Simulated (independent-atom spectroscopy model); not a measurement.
Angle-resolved photoemission from 10 nm NiO on InP

Calculated: angle-resolved photoelectron peak ratio of a uniform film on a substrate, with effective attenuation lengths from TPP-2M inelastic mean free paths (nominal band gaps) corrected for elastic scattering by the single-scattering albedo, Dirac-Hartree-Slater cross sections, magic-angle geometry in the dipole approximation. Angles are from the surface normal. Film NiO (5.97 g/cm³) on InP (4.81 g/cm³), photon energy 5414.7 eV, peaks Ni 2s (film) and In 2p3/2 (substrate).

Attenuation lengths: 5.80 nm for the film peak in the film, 2.48 nm for the substrate peak in the film and 2.98 nm in the substrate.

The ratio is R = R∞·[1 − exp(−d/(L_f cos θ))]/exp(−d/(L_s cos θ)), with L_f and L_s the first two lengths and R∞ = 0.5048 the ratio of the bulk signals, which holds the third.

```csv
emission angle (°),film/substrate ratio
0,23.5
10,25.1
20,31.1
30,46.1
40,87.7
45,139
50,251
```
